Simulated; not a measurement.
**RaI2 in the fluorite structure**

Method: PBE, scalar-relativistic; no spin polarisation; PAW, 600 eV, Γ-centred 5×5×5 mesh, 0.05 eV Gaussian smearing; PAW files: the program's generated set soft_2.

```yaml
crystal:
  lattice:
    - [0.00000, 4.25908, 4.25908]
    - [4.25908, 0.00000, 4.25908]
    - [8.51815, 8.51815, 0.00000]
  atoms:
    - { symbol: Ra, position: [0.00000, 0.00000, 0.00000] }
    - { symbol: I, position: [0.25000, 0.25000, 0.12500] }
    - { symbol: I, position: [0.75000, 0.75000, 0.37500] }
    - { symbol: Ra, position: [0.00000, 0.00000, 0.50000] }
    - { symbol: I, position: [0.25000, 0.25000, 0.62500] }
    - { symbol: I, position: [0.75000, 0.75000, 0.87500] }
```

The start was a prototype's sites filled with these elements, not a measured cell.

The cell above (space group Fm-3m at a tolerance of 0.05 Å) comes from a relaxation within its symmetry on a finer mesh. All atoms were then moved at random (spread 0.10 Å) and the cell was relaxed without symmetry at fixed volume.

Does the structure survive?

Nothing lower is found: the energy ends within 0.1 meV/atom of the undisturbed cell, though at a tolerance of 0.05 Å the end reads as C2/m, so the landscape is flat or the relaxation stopped short. The test covers only distortions that fit this cell.

step (a selection, trial steps included), E − E(end) (meV/atom) and a bar:
```
        1       21.4 ##############################
        2        5.7 ########
        3        0.0 
        4        0.0
```

For elements this heavy, spin–orbit coupling would shift levels and gaps; it isn't included here.

Wall-clock times with 6 atoms in the input, where recorded: PBE single point, 14 s; PBE fixed-volume relaxation, 4.6 min. They ran on 2 threads (processor not recorded). The times give a sense of scale, and aren't a controlled comparison. The program was a development build.
